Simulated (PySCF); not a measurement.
**Cl3Sb (SMILES [Cl][Sb]([Cl])[Cl]): values from several kinds of calculation**

**Molecular properties.** Dipole moment: 2.66 D (PBE/def2-TZVPD, PySCF) [1]. Dipole moment: 2.72 D (r2SCAN/def2-TZVPD, PySCF) [2]. Dipole moment: 2.69 D (r2SCAN/def2-TZVPD, PySCF) [1]. Highest occupied level: -7.57 eV (PBE/def2-TZVPD, PySCF) [1]. Highest occupied level: -7.88 eV (r2SCAN/def2-TZVPD, PySCF) [2]. Highest occupied level: -7.87 eV (r2SCAN/def2-TZVPD, PySCF) [1]. Mean static polarisability: 88.9 bohr³ (PBE/def2-TZVPD, PySCF) [1]. Mean static polarisability: 86.1 bohr³ (r2SCAN/def2-TZVPD, PySCF) [1]. Mean static polarisability: 86.7 bohr³ (r2SCAN/def2-TZVPD, PySCF) [2]. Orbital gap: 4.64 eV (PBE/def2-TZVPD, PySCF) [1]. Orbital gap: 5.09 eV (r2SCAN/def2-TZVPD, PySCF) [1]. Orbital gap: 5.05 eV (r2SCAN/def2-TZVPD, PySCF) [2].

[1] gas phase, geometry r2SCAN-D4/def2-SVP. [2] gas phase, geometry B3LYP-D3(BJ)/def2-SVP.

Levels differ between rows, so values are not all on one footing.
